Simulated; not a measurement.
A: Ti3AlC2 (space group P6_3/mmc), a = b = 3.051 Å, c = 18.500 Å, α = β = 90.00°, γ = 120.00°
B: InSb (space group Cmcm), a = 6.009 Å, b = 6.245 Å, c = 17.309 Å, α = β = γ = 90.00°
C: TiO$_{2}$ (anatase), a = b = 3.7697 Å, c = 9.5521 Å, α = β = γ = 90.00°
D: In$_{2}$Ge$_{2}$O$_{7}$ (space group C2/m), a = 6.6545 Å, b = 8.8677 Å, c = 4.9604 Å, α = γ = 90.00°, β = 102.09°

Scan: energy against volume (even scaling of the relaxed cell, symmetry kept). One method and one kind of scan serve all of them; meshes and ranges differ. All were relaxed with their symmetry unable to fall. Spin-orbit coupling is left out. The relaxation of TiO2 began in C2/c and ended in this group. This structure of InSb comes from the Materials Project and wasn't matched to a measured cell, so whether it has been observed is unchecked; the measured ambient cells at hand have space group No. 216. Ti3AlC2 is run without spin polarisation. TiO2 is run without spin polarisation.

Task: Order them by bulk modulus at fixed cell shape (fitted) (highest first) at the level PBEsol (plane waves to 420 eV, PAW, scalar-relativistic).

Result: C (202 GPa), A (168 GPa), D (140 GPa), B (48.5 GPa)

(Under strain, the slope of the energy per volume gives the stress and its curvature an elastic modulus.)
